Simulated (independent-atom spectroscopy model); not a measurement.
Simulated characterisation of ZnSiP₂

Density 3.418 g/cm³ (from a DFT-relaxed cell); formula mass 155 g/mol; mass fractions Zn 42.1 %, Si 18.1 %, P 39.9 %.

**Electron-excited X-ray lines.** Line intensities are computed for a thin foil, without absorption or detector efficiency. Only a fixed set of main lines is modelled (Kα, Kβ; from Sc Lℓ, Lη, Lα, Lβ1-4,6,15, Lγ1-3; from Gd Mα and Mβ, which are rough), and Siegbahn partners within 80 eV are merged at their weighted mean. Lines under 0.5 % are left out.

Conditions: 200 keV beam, spectrum up to 20 keV.

```tsv
energy (keV)	assignment	relative intensity
0.884	Zn Lℓ	3.1
0.907	Zn Lη	1.1
1.012	Zn Lα1,2	54.7
1.035	Zn Lβ1	21.3
1.107	Zn Lβ3,4	2.9
1.740	Si Kα1,2	47.9
1.836	Si Kβ1,3	1.3
2.010	P Kα1,2	100.0
2.136	P Kβ1,3	4.4
8.631	Zn Kα1,2	51.3
9.572	Zn Kβ1,3	7.0
```

**Photoelectron survey.** Peak areas are calculated for a homogeneous solid (computed cross sections, dipole angular factors, TPP-2M paths, tabulated binding energies of the elements, no chemical shifts). The TPP-2M gap parameter is set to 0, which shortens the paths if the solid is an insulator. The tabulated P 2p energy lies about 5 eV above that of elemental phosphorus, near the values of phosphates. Listed are full shells bound by more than 14 eV, with kinetic energy above 150 eV and area above 1 % of the strongest (a doublet is listed only if both partners pass the cuts on binding and kinetic energy, and then whole if its stronger partner passes 1 %); Auger lines and the 2s levels of N, O and F are left out, and shallow levels are bands in real solids.

Conditions: photon energy 1486.7 eV, 54.7° between source and analyser.

Peaks as binding energy (eV) (assignment, relative intensity): 16.2 (P 3s, 2.8), 88.6 (Zn 3p3/2, 22.5), 91.4 (Zn 3p1/2, 11.7), 99.2 (Si 2p3/2, 6.4), 99.8 (Si 2p1/2, 3.3), 135.3 (P 2p3/2, 18.5), 136.2 (P 2p1/2, 9.5), 139.8 (Zn 3s, 12.3), 149.7 (Si 2s, 11.1), 189.3 (P 2s, 27.0), 1021.8 (Zn 2p3/2, 100.0), 1044.9 (Zn 2p1/2, 49.8), 1196.2 (Zn 2s, 22.9).

**Core-loss edges.** Calculated core-loss signals from Born partial cross sections, each subshell integrated from its own tabulated edge; fine structure, white lines and giant resonances are missing. The tabulated P 2p energy lies about 5 eV above that of elemental phosphorus, near the values of phosphates. Listed are K, p, d and f edges from 35 to 3200 eV; where a pair is split by more than 0.35 of the window only the lower edge is given, and overlap of windows is ignored.

Conditions: 300 keV beam, collection semi-angle 20 mrad, window 200 eV.

```
edge (eV)  assignment  relative intensity  cross section (b)
       89     Zn M2,3                20.7              31700
       99     Si L2,3                67.2             103000
      135      P L2,3               100.0              76400
     1022     Zn L2,3                 1.5               2320
     1839        Si K                0.12                179
     2146         P K                0.16                123
```

**X-ray fluorescence.** Calculated with the Sherman equation for a thick sample under monochromatic light: primary fluorescence only, ideal detector. Only a fixed set of main lines is modelled (Kα, Kβ; from Sc Lℓ, Lη, Lα, Lβ1-4,6,15, Lγ1-3; from Gd Mα and Mβ, which are rough), and Siegbahn partners within 80 eV are merged at their weighted mean. Lines under 1 keV or 0.3 % are left out.

Conditions: 22.163 keV photons, incidence 30°, take-off 60° from the surface.

```csv
energy (keV),assignment,relative intensity,depth (μm)
8.631,"Zn Kα1,2",100.0,32
9.572,"Zn Kβ1,3",16.6,39
```

The depth is the 1/e sampling depth of each line in this geometry.
